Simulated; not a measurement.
Given:

NaI:
```xyz
2
Lattice="0.0000 3.2302 3.2302 3.2302 0.0000 3.2302 3.2302 3.2302 0.0000" Properties=species:S:1:pos:R:3 pbc="T T T"
Na     0.0000     0.0000     0.0000
I      3.2302     3.2302     3.2302
```

This is the r²SCAN-relaxed structure.

Question: All from plane-wave PAW r²SCAN, unless another level is named. Give the Bader charges.

Answer: Na +0.87, I -0.87 e.

Space group Fm-3m (rock salt). Symmetry was held in the r²SCAN relaxation. Scalar-relativistic: spin–orbit coupling is off unless named, which matters more the heavier the elements.

Potentials: the later of the program's two PAW sets.
